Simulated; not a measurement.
A model phase of Y is cubic.

Simulated powder pattern, Cu Kα, λ = 1.54184 Å (kinematic, ideal powder, no thermal factors, no anomalous dispersion; the 18 strongest lines at most, above 1 %, up to 2θ = 90°):

```json
[
 {"2θ (°)": "21.86", "I/Imax (%)": "100"},
 {"2θ (°)": "36.08", "I/Imax (%)": "83"},
 {"2θ (°)": "42.58", "I/Imax (%)": "52"},
 {"2θ (°)": "51.94", "I/Imax (%)": "14"},
 {"2θ (°)": "57.01", "I/Imax (%)": "22"},
 {"2θ (°)": "64.87", "I/Imax (%)": "29"},
 {"2θ (°)": "69.34", "I/Imax (%)": "16"},
 {"2θ (°)": "76.53", "I/Imax (%)": "9.0"},
 {"2θ (°)": "80.73", "I/Imax (%)": "16"},
 {"2θ (°)": "87.64", "I/Imax (%)": "13"}
]
```

Q: Index the lines and give the lattice centring and cell parameters.

A: With 1/d² = (h² + k² + l²)/a², the values of sin²θ stand in the ratios 3 : 8 : 11 : 16 : 19 : 24 : 27 : 32 : 35 : 40. Centring F, a = 7.042 Å, b = 7.042 Å, c = 7.042 Å, α = 90.00°, β = 90.00°, γ = 90.00°. Lines: 21.86° (111), 36.08° (220), 42.58° (311), 51.94° (400), 57.01° (331), 64.87° (422), 69.34° (511)+(333), 76.53° (440), 80.73° (531), 87.64° (620). The structure behind the pattern has space group Fd-3m, origin choice 1 (No. 227); the lines alone need not fix it.

The structure was relaxed: PBE, not spin-polarised, no dispersion term. These elements were put into this structure type; it need not be a real phase. Analysis: spglib and pymatgen, 0.01 Å.
